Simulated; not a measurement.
# Data sheet: GaSb (DFT)

GaSb:
```cif
data_GaSb
_chemical_formula_sum 'Ga1 Sb1'
_space_group_name_H-M_alt 'P 1'
_space_group_IT_number 1
_cell_length_a 4.12107
_cell_length_b 4.12107
_cell_length_c 4.12107
_cell_angle_alpha 135.081
_cell_angle_beta 103.472
_cell_angle_gamma 93.378
loop_
_space_group_symop_operation_xyz
  'x, y, z'
loop_
_atom_site_label
_atom_site_type_symbol
_atom_site_fract_x
_atom_site_fract_y
_atom_site_fract_z
_atom_site_occupancy
Ga1 Ga 0.00000 0.00000 0.00000 1
Sb1 Sb 0.50000 0.50000 0.00000 1
```

Space group Immm (No. 71); conventional cell a = 3.149 Å, b = 5.104 Å, c = 5.654 Å, α = β = γ = 90.00°.

Method: PBEsol (plane waves, PAW). Geometry: relaxed at this level of theory. Other levels are named where they apply.

**Cell and energy**

- Volume per atom = 22.72 Å³
- Density = 7.00 g/cm³
- Formation energy from the elements (no fitted shifts) = 0.014 eV/atom

**Electronic structure**

- Electronic character: metallic (no gap)
- Density of states at the Fermi level: 0.38 states/eV per atom (mean over ±0.08 eV)
- Gap with spin–orbit coupling: none (metallic)

**Mechanics**

* **Bulk modulus (Birch–Murnaghan fit)**: 625 kbar
* **Pressure derivative B′**: 4.8

**Phonons**

* **Highest zone-centre frequency**: 4.56 THz
* **Zone-centre stability**: no imaginary mode at Γ

The workflow started from a Materials Project entry (that database holds measured and hypothetical structures alike); the Crystallography Open Database copy checked does not list it. It is not the phase usual at ambient conditions (space group No. 216). The PBEsol relaxation kept the symmetry of its start. As this level gives no gap, phonon frequencies hold no LO–TO term and depend on the k-mesh and smearing (Fermi–Dirac, 0.1 eV here). The references are the lowest solids computed at this level, not always the standard phases. Scalar-relativistic: spin–orbit coupling is off unless named, which matters more the heavier the elements.

Potentials: the earlier of the program's two PAW sets. The files were generated under PBE; for other functionals the program regenerates the frozen cores, and for LDA and PBEsol the local potential too.
